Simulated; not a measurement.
In PBE in a plane-wave PAW code, NbIr in the L1₀ or tetragonal B2 structure (P4/mmm) relaxes to a = 2.872 Å, c = 3.893 Å. Ir has 12 nearest neighbours from 2.81 Å (cuboctahedral); Nb has 12 nearest neighbours from 2.81 Å (cuboctahedral). Against the elements it lies at -52 kJ/mol of atoms, with no fitted shifts.

Electronic character: metallic (no gap).

An equation-of-state fit gives a bulk modulus of 2570 kbar.

The workflow started from an entry of the Crystallography Open Database (COD). Its standing as an ambient phase is unchecked. The cell was relaxed with PBE under the symmetry of its start; its stability against distortions is not shown here. The run is not spin-polarised. Axis ratios of metals converge slowly with the k-mesh, so a and c are less sure than the volume. The references are the lowest solids computed at this level, not always the standard phases. Spin–orbit coupling is left out wherever it is not named.

Potentials: the later of the program's two PAW sets.
